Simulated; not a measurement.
SiRu in space group P2_13 (No. 198; Si on 4a, Ru on 4a) at seven volumes, DFT-PBEsol with PAW potentials, shape and atoms relaxed at each. One row is withheld.

```json
[
 {"V (Å³/atom)": "11.734", "P (GPa)": "27.73"},
 {"V (Å³/atom)": "12.121", "P (GPa)": "16.81"},
 {"V (Å³/atom)": "12.508", "P (GPa)": "7.61"},
 {"V (Å³/atom)": "12.895", "P (GPa)": "0.00"},
 {"V (Å³/atom)": "13.282", "P (GPa)": "-6.26"},
 {"V (Å³/atom)": "13.669", "P (GPa)": "-11.47"},
 {"V (Å³/atom)": "14.055", "P (GPa)": "?"}
]
```

Task: Fit the shown pressures and predict the withheld one.

Result: P = (3/2)B₀(x^(7/2) − x^(5/2))[1 + (3/4)(B′ − 4)(x − 1)] with x = (V₀/V)^(2/3). Least squares on the six rows gives V₀ = 12.897 Å³/atom, B₀ = 230 GPa, B′ = 5.19. At V = 14.055, x = 0.9443 and P = -15.83 GPa. The run itself gave -15.75 GPa.

The cell was relaxed with PBEsol under the symmetry of its start. The run is not spin-polarised.

Potentials: the earlier of the program's two PAW sets. The files were generated under PBE; for other functionals the program regenerates the frozen cores, and for LDA and PBEsol the local potential too.
